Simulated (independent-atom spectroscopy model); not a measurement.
# GdNi₃: calculated X-ray and electron spectroscopy data

Density 9.414 g/cm³ (from a cell in the Crystallography Open Database); formula mass 333 g/mol; mass fractions Gd 47.2 %, Ni 52.8 %.

**Electron mean free paths.** Computed with TPP-2M (inelastic) and free-atom Dirac partial waves (elastic, transport); the effective attenuation length for overlayers is L = λ(1 − 0.738 ω) with albedo ω = λ/(λ + λ_tr). The TPP-2M gap parameter is set to 0, which shortens the paths if the solid is an insulator. Both formulas are extrapolated above 2 keV.

TPP-2M valence count per formula unit: 39; free-electron plasmon energy 30.2 eV.

| energy (eV) | inelastic λ (nm) | elastic (nm) | transport (nm) | albedo | attenuation length (nm) |
| --- | --- | --- | --- | --- | --- |
| 168 | 0.503 | 0.302 | 0.892 | 0.361 | 0.369 |
| 300 | 0.676 | 0.389 | 1.15 | 0.371 | 0.491 |
| 500 | 0.934 | 0.502 | 1.73 | 0.351 | 0.692 |
| 1200 | 1.75 | 0.791 | 4.52 | 0.279 | 1.39 |
| 2000 | 2.60 | 1.05 | 8.67 | 0.231 | 2.15 |
| 3000 | 3.59 | 1.32 | 15.1 | 0.192 | 3.08 |
| 3460 | 4.02 | 1.44 | 18.6 | 0.178 | 3.49 |
| 8000 | 8.03 | 2.45 | 64.4 | 0.111 | 7.37 |

**X-ray optical constants.** Calculated from Henke scattering factors for independent atoms, n = 1 − δ + iβ; rough below about 100 eV and near edges. The attenuation length counts photoabsorption alone, and no critical angle is given where β exceeds 0.3 δ.

```tsv
hν (eV)	δ	β	attenuation length (μm)	critical angle (°)
91.5	4.405e-02	5.053e-02	0.0213	–
91.84	4.386e-02	5.015e-02	0.0214	–
323	8.987e-03	3.883e-03	0.0787	–
676.8	2.089e-03	5.189e-04	0.281	3.70
695	1.957e-03	4.821e-04	0.294	3.58
1160	7.155e-04	3.987e-04	0.213	–
1253.6	7.341e-04	5.488e-04	0.143	–
4510.8	8.153e-05	7.391e-06	2.96	0.732
8047.8	2.347e-05	2.683e-06	4.57	0.393
22162.9	3.553e-06	1.192e-07	37.3	0.153
```

The total electron density is 2.52 per Å³.

**Electron-excited X-ray lines.** Simulated for a thin foil from relativistic binary-encounter-Bethe cross sections with tabulated yields, Coster-Kronig feeding and branching; no absorption or detector response. Only a fixed set of main lines is modelled (Kα, Kβ; from Sc Lℓ, Lη, Lα, Lβ1-4,6,15, Lγ1-3; from Gd Mα and Mβ, which are rough), and Siegbahn partners within 80 eV are merged at their weighted mean. Lines under 0.5 % are left out.

Conditions: 200 keV beam, spectrum up to 40 keV.

```tsv
energy (keV)	assignment	relative intensity
0.743	Ni Lℓ	6.9
0.760	Ni Lη	1.8
0.851	Ni Lα1,2	93.4
0.868	Ni Lβ1	25.7
0.940	Ni Lβ3,4	5.0
1.185	Gd Mα1,2	18.7
1.217	Gd Mβ	7.5
5.362	Gd Lℓ	1.3
6.054	Gd Lα1,2	32.4
6.687	Gd Lβ4	2.8
6.713	Gd Lβ1	14.5
6.832	Gd Lβ3	4.0
7.102	Gd Lβ2,15	5.5
7.472	Ni Kα1,2	100.0
7.790	Gd Lγ1	2.5
8.098	Gd Lγ2,3	1.7
8.265	Ni Kβ1,3	13.6
```

**Photoelectron survey.** Simulated without chemical shifts from Dirac-Slater cross sections, dipole angular factors and TPP-2M paths; analyser transmission is flat. The TPP-2M gap parameter is set to 0, which shortens the paths if the solid is an insulator. At this photon energy non-dipole terms are ignored and TPP-2M is extrapolated. Listed are full shells bound by more than 14 eV, with kinetic energy above 150 eV and area above 1 % of the strongest (a doublet is listed only if both partners pass the cuts on binding and kinetic energy, and then whole if its stronger partner passes 1 %); Auger lines and the 2s levels of N, O and F are left out, and shallow levels are bands in real solids.

Conditions: photon energy 2984.3 eV, 45° between source and analyser.

Peaks as binding energy (eV) (assignment, relative intensity): 20.0 (Gd 5p, 4.8), 36.0 (Gd 5s, 1.6), 66.2 (Ni 3p3/2, 14.5), 68.0 (Ni 3p1/2, 7.7), 110.8 (Ni 3s, 12.6), 142.6 (Gd 4d, 38.5), 271.0 (Gd 4p3/2, 20.4), 286.0 (Gd 4p1/2, 10.5), 378.6 (Gd 4s, 8.3), 852.7 (Ni 2p3/2, 97.7), 870.0 (Ni 2p1/2, 51.3), 1008.6 (Ni 2s, 61.7), 1189.6 (Gd 3d5/2, 100.0), 1221.9 (Gd 3d3/2, 70.0), 1544.0 (Gd 3p3/2, 56.6), 1688.0 (Gd 3p1/2, 25.9), 1881.0 (Gd 3s, 15.2).
